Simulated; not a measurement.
AlRu:
```xyz
2
Lattice="0.0000 2.4649 2.4649 2.4649 0.0000 2.4649 2.4649 2.4649 0.0000" Properties=species:S:1:pos:R:3 pbc="T T T"
Ru     0.0000     0.0000     0.0000
Al     2.4649     2.4649     2.4649
```

Relaxed with PBEsol. Special points in fractions of this cell's reciprocal vectors: Γ (0.000, 0.000, 0.000); X (0.500, 0.000, 0.500); U (0.625, 0.250, 0.625); K (0.375, 0.375, 0.750); L (0.500, 0.500, 0.500); W (0.500, 0.250, 0.750).

### Question
List the band energies nearest the Fermi level at these points for PBEsol (plane waves, PAW).

### Answer
In eV from the Fermi level; about four levels below and three above (degenerate sets whole), none deeper than 8.9 eV; … stands for higher levels left out; points with the same levels are listed once.

| k | below | above |
|---|---|---|
| Γ | -2.09 -2.09 -2.09 -1.75 -1.75 | … |
| X | -6.00 -3.61 -2.51 -0.98 | 0.10 0.10 2.25 |
| U | -3.75 -2.97 -1.90 -0.19 | 0.43 1.37 2.62 |
| L | -2.90 -2.90 -0.32 -0.32 | 1.36 7.41 … |
| W | -5.26 -3.27 -3.27 -2.47 | 0.11 1.33 1.64 1.64 |

Space group Fm-3m (rock salt). The start of the workflow was typed in or built on a structure type; neither database checked (COD, Materials Project) lists it. COD files the formula under space group No. 221, so this cell is another polymorph or a model. Whether it is the stable phase at ambient conditions was not checked. Symmetry was held in the PBEsol relaxation. At this level the phase is mechanically unstable. The run is not spin-polarised. Its formation energy is positive at this level, so the cell may be metastable or incomplete. Scalar-relativistic: spin–orbit coupling is off unless named, which matters more the heavier the elements.

Potentials: the earlier of the program's two PAW sets. The files were generated under PBE; for other functionals the program regenerates the frozen cores, and for LDA and PBEsol the local potential too.
